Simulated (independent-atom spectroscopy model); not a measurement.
Angle-resolved photoemission from 0.55 nm PbS on SiC

Calculated: angle-resolved photoelectron peak ratio of a uniform film on a substrate, with effective attenuation lengths from TPP-2M inelastic mean free paths (nominal band gaps) corrected for elastic scattering by the single-scattering albedo, Dirac-Hartree-Slater cross sections, magic-angle geometry in the dipole approximation. Angles are from the surface normal. Film PbS (7.52 g/cm³) on SiC (3.21 g/cm³), photon energy 1253.6 eV, peaks Pb 4f7/2 (film) and C 1s (substrate).

Attenuation lengths: 1.88 nm for the film peak in the film, 1.68 nm for the substrate peak in the film and 1.93 nm in the substrate.

The ratio is R = R∞·[1 − exp(−d/(L_f cos θ))]/exp(−d/(L_s cos θ)), with L_f and L_s the first two lengths and R∞ = 4.896 the ratio of the bulk signals, which holds the third.

```
emission angle (°)  film/substrate ratio
                 0                  1.72
                10                  1.76
                20                  1.86
                30                  2.05
                40                  2.38
                45                  2.64
                50                  2.98
                55                  3.46
```
